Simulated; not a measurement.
Level of theory: DFT PBE, scalar-relativistic, plane waves, PAW. Settings: cutoff 420 eV, Γ-centred meshes spaced at most about 0.3 Å⁻¹, and about 0.25 Å⁻¹ or finer for metals (2π included), Gaussian smearing. No spin polarisation.

These are static total energies at zero pressure.

Question: Which of these relaxed structures of ZnGe2N is the lowest in energy?
A.

Space group P4/mmm (No. 123). a = 2.996 Å, b = 2.996 Å, c = 7.194 Å, α = 90.00°, β = 90.00°, γ = 90.00°
| atom | site | symmetry | x | y | z |
| --- | --- | --- | --- | --- | --- |
| Zn | 1a | 4/mmm | 0.0000 | 0.0000 | 0.0000 |
| Ge | 2h | 4mm | 0.5000 | 0.5000 | 0.2947 |
| N | 1c | 4/mmm | 0.5000 | 0.5000 | 0.0000 |

B.

Space group P4/mmm (No. 123). a = 2.891 Å, b = 2.891 Å, c = 7.267 Å, α = 90.00°, β = 90.00°, γ = 90.00°
```tsv
atom	site	symmetry	x	y	z
Zn	1b	4/mmm	0.0000	0.0000	0.5000
Ge	2h	4mm	0.5000	0.5000	0.8193
N	1a	4/mmm	0.0000	0.0000	0.0000
```

C.

Space group P4/mmm (No. 123). a = 4.244 Å, b = 4.244 Å, c = 3.295 Å, α = 90.00°, β = 90.00°, γ = 90.00°
```tsv
atom	site	symmetry	x	y	z
Zn	1c	4/mmm	0.5000	0.5000	0.0000
Ge	2e	mmm.	0.0000	0.5000	0.5000
N	1a	4/mmm	0.0000	0.0000	0.0000
```

Answer: A. The next of these, B, lies 0.34 eV/atom higher. Counting Ge or Zn atoms around N (for each partner element, those within 1.25 times its shortest distance or 1.15 times the sum of covalent radii, where it is the nearest in units of that sum or under 1.3; the shortest distance is added where it exceeds 1.18 times the sum of covalent radii): A has N 6; B has N 8 from 2.4 Å; C has N 8 from 2.7 Å. B holds Ge–Ge pairs (shortest 2.63 Å) (bonds between like non-metal atoms; other contacts aren't counted). All come from invented guesses. The lowest form computed isn't among them: it has space group Pmmm (No. 47), 17.6 Å³/atom and lies 20 meV/atom below the best shown. Even the lowest of the cells shown lies +0.44 eV/atom against the elements.

In P4/mmm at 16.1 Å³/atom, P4/mmm at 15.2 Å³/atom, P4/mmm at 14.8 Å³/atom an odd number of electrons in the primitive cell allows no gap without spin; a larger cell or a magnetic state could open one. Cells relaxed within their symmetry can be saddle points. Some candidate types were left out of the draw beforehand, so a known form may be missing.
